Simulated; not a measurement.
Ba$_{3}$CaTa$_{2}$O$_{9}$ in space group P-3m1 (No. 164; Pearson symbol hP15) under volume change, plane-wave PAW LDA, shape and atoms relaxed at each volume.

| V (Å³/atom) | E − E(relaxed) (meV/atom) | P (GPa) | gap on the k-mesh (eV) |
|---|---|---|---|
| 12.786 | 64.8 | 18.01 | 3.37 |
| 13.208 | ___ | ___ | ___ |
| 13.629 | ___ | ___ | ___ |
| 14.051 | 0.0 | 0.00 | 3.30 |
| 14.472 | 5.6 | -4.11 | 3.29 |
| 14.894 | 20.9 | -7.42 | 3.28 |
| 15.315 | 43.9 | -9.92 | 3.28 |

**Question.** Complete the blanks.

**Answer.** 
- 13.629, E − E(relaxed) (meV/atom): 6.4
- 13.629, P (GPa): 4.97
- 13.629, gap on the k-mesh (eV): 3.33
- 13.208, E − E(relaxed) (meV/atom): 27.0
- 13.208, P (GPa): 10.92
- 13.208, gap on the k-mesh (eV): 3.35

**Question.** What does a third-order Birch–Murnaghan fit give for V₀, B₀ and B′?

**Answer.** V₀ = 14.05 Å³/atom, B₀ = 148 GPa, B′ = 5.5.

The first step of the workflow began from a Materials Project structure, measured or hypothetical; the Crystallography Open Database copy checked does not list it. Whether it is the stable phase at ambient conditions was not checked. Symmetry was held in the LDA relaxation; of distortions, only those at the zone centre were tested, and one mode there is weakly imaginary (32i cm⁻¹). No spin polarisation was allowed. Spin–orbit coupling is left out wherever it is not named.

Potentials: the later of the program's two PAW sets.
